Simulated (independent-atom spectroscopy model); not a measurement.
**X-ray reflectivity of CuO / Al₂O₃**

Simulated: specular X-ray reflectivity by Parratt recursion with Névot-Croce roughness and Henke factors; no beam divergence or background; θ is the grazing angle of incidence, not 2θ. Photon energy 8047.8 eV; layers from the top.

```
layer  density (g/cm³)  thickness (nm)  roughness of its top (nm)
  CuO             6.17            6.04                       0.18
Al₂O₃             3.95       substrate                       0.48
```

```tsv
θ (°)	log₁₀ R
0.1	-0.01
0.15	-0.01
0.2	-0.01
0.25	-0.02
0.3	-0.28
0.35	-0.64
0.4	-0.91
0.45	-1.15
0.5	-1.40
0.55	-1.65
0.6	-1.92
0.65	-2.19
0.7	-2.47
0.75	-2.72
0.8	-2.90
0.85	-2.98
0.9	-2.99
0.95	-2.99
1	-3.00
1.05	-3.02
1.1	-3.07
1.15	-3.15
1.2	-3.25
1.25	-3.37
1.3	-3.50
1.35	-3.65
1.4	-3.80
1.45	-3.92
1.5	-4.01
1.55	-4.04
1.6	-4.05
1.65	-4.04
1.7	-4.04
1.75	-4.05
1.8	-4.07
1.85	-4.12
1.9	-4.18
1.95	-4.26
2	-4.35
2.05	-4.44
```

The reflectivity stays below one half from 0.35° on. Away from its ends the grid shows no minima deeper than 0.02 in log₁₀ R, and log₁₀ R is -4.4 at 2.05°.
